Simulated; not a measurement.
Cs₂ZrAg₃F₁₂:
```
Cs2ZrAg3F12
1.0
    3.77774     2.18108     7.17785
   -3.77774     2.18108     7.17785
    0.00000    -4.36215     7.17785
Cs Zr Ag F
2 1 3 12
Direct
  0.88805   0.88805   0.88805
  0.11195   0.11195   0.11195
  0.50000   0.50000   0.50000
  0.00000   0.50000   0.50000
  0.50000   0.00000   0.50000
  0.50000   0.50000   0.00000
  0.42344   0.42344   0.80829
  0.57656   0.57656   0.19171
  0.80829   0.42344   0.42344
  0.19171   0.57656   0.57656
  0.42344   0.80829   0.42344
  0.57656   0.19171   0.57656
  0.57170   0.17422   0.17422
  0.42830   0.82578   0.82578
  0.17422   0.57170   0.17422
  0.82578   0.42830   0.82578
  0.17422   0.17422   0.57170
  0.82578   0.82578   0.42830
```

Relaxed with r²SCAN. Special points in fractions of this cell's reciprocal vectors: Γ (0.000, 0.000, 0.000); T (0.500, 0.500, 0.500); H2 (0.772, 0.228, 0.500); H0 (0.500, -0.228, 0.228); L (0.500, 0.000, 0.000); S0 (0.364, -0.364, 0.000); S2 (0.636, 0.000, 0.364); F (0.500, 0.000, 0.500).

List the band energies nearest the Fermi level at these points for non-spin-polarised r²SCAN with spin–orbit coupling (plane waves, PAW).

In eV from the Fermi level; about four levels below and three above (degenerate sets whole), none deeper than 8.9 eV; points with the same levels are listed once.

```tsv
k	below	above
Γ	-0.28 -0.28 -0.14 -0.14	1.13 1.13 4.10 4.10
T	-0.28 -0.28 -0.13 -0.13	1.13 1.13 4.83 4.83
H2	-0.96 -0.96 -0.29 -0.29	0.15 0.15 0.49 0.49
L	-1.02 -1.02 -1.02 -1.02 -0.28 -0.28	0.09 0.09 0.55 0.55
S0	-0.97 -0.97 -0.29 -0.29	0.24 0.24 0.39 0.39
F	-0.96 -0.96 -0.26 -0.26	0.09 0.09 0.56 0.56
```

Space group R-3m. The start of the workflow was typed in or built on a structure type; neither database checked (COD, Materials Project) lists it. Whether it is the stable phase at ambient conditions was not checked. The r²SCAN relaxation kept the symmetry of its start; its stability against distortions is not shown here. The run is not spin-polarised. With an odd number of electrons in the cell and no spin polarisation, the count alone makes it a metal. Ag²⁺ is d⁹ and would be expected to carry a moment; magnetic order, not tried here, could lower the energy and open a gap, so these bands don't show that the compound is a metal.

Potentials: the later of the program's two PAW sets.
